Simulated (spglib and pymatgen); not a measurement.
## Cu$_{2}$WSe$_{4}$ in I-42m

Space group I-42m (No. 121); a = b = 5.560 Å, c = 11.214 Å, α = β = γ = 90.00°

```
atom  site  symmetry       x       y       z
----  ----  --------  ------  ------  ------
Cu      4c      222.  0.0000  0.5000  0.0000
W       2a      -42m  0.0000  0.0000  0.0000
Se      8i       ..m  0.2578  0.2578  0.3749
```

All W atoms are moved by 0.15 Å along [100], the rest is kept.

Q: What space group results, and how do the sites split?

A: Monoclinic, point group 2 (order 2, from 8), Pearson symbol mS14. (No energy is implied.) Sites in one of the equivalent settings:

Space group C2 (No. 5); a = 12.516 Å, b = c = 5.560 Å, α = γ = 90.00°, β = 116.37°

```
atom  site  symmetry       x       y       z
----  ----  --------  ------  ------  ------
Cu      2a         2  0.0000  0.5000  0.0000
Cu      2b         2  0.5000  0.5000  0.5000
W       2a         2  0.0000  0.9730  0.0000
Se      4c         1  0.1251  0.7578  0.3673
Se      4c         1  0.3749  0.7422  0.1171
```

The structure is the DFT-relaxed one (GGA, GGA+U or r2SCAN) of Materials Project entry mp-1025340. Worked out with spglib and pymatgen to 0.01 Å.
